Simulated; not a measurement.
Relaxed-ion elastic tensor of TiB2 in space group P6/mmm (No. 191; Ti on 1a, B on 2d) in GPa (Voigt order), the unnamed program at the PBEsol level (PAW); density 4.60 g/cm³, 8.37 Å³ per atom.

```
 679  69.9   110   0.0   0.0   0.0
69.9   679   110   0.0   0.0   0.0
 110   110   476   0.0   0.0   0.0
 0.0   0.0   0.0   276   0.0   0.0
 0.0   0.0   0.0   0.0   276   0.0
 0.0   0.0   0.0   0.0   0.0   304
```

Question: Is the crystal mechanically stable?

Answer: Yes: the smallest eigenvalue of C is 276 GPa.

Question: Work out the Voigt, Reuss and Hill averages.

Answer: K_V = 268, K_R = 264, K_H = 266; G_V = 274, G_R = 268, G_H = 271 GPa.

Question: Give Young's modulus, Poisson's ratio, Pugh's ratio and the universal anisotropy index.

Answer: E = 9KG/(3K + G) = 607 GPa; ν = 0.12; K/G = 0.98 (brittle by the Pugh limit of 1.75); A_U = 5G_V/G_R + K_V/K_R − 6 = 0.13.

Question: Estimate the sound speeds and the Debye temperature.

Answer: v_l = √((K + 4G/3)/ρ) = 11700 m/s, v_t = √(G/ρ) = 7680 m/s, mean 8410 m/s; Θ = (h/k)(3n/4πV)^(1/3) v_m = 1230 K.

Question: Solve the Christoffel equation for the three sound speeds along x, y, z.

Answer: Eigenvalues of C_ijkl n_j n_l equal ρv². In km/s, slowest first: x 7.75, 8.14, 12.15; y 7.75, 8.14, 12.15; z 7.75, 7.75, 10.18.

Question: How much does each axis shrink under pressure?

Answer: Linear compressibilities β_i = Σ_j S_ij (j = 1 to 3): x 1.1, y 1.1, z 1.6 per TPa.

The PBEsol relaxation kept the symmetry of its start. The run is not spin-polarised. As this level gives no gap, shear constants depend on the k-mesh and smearing (Fermi–Dirac, 0.1 eV here).

Potentials: the earlier of the program's two PAW sets. The files were generated under PBE; for other functionals the program regenerates the frozen cores, and for LDA and PBEsol the local potential too.
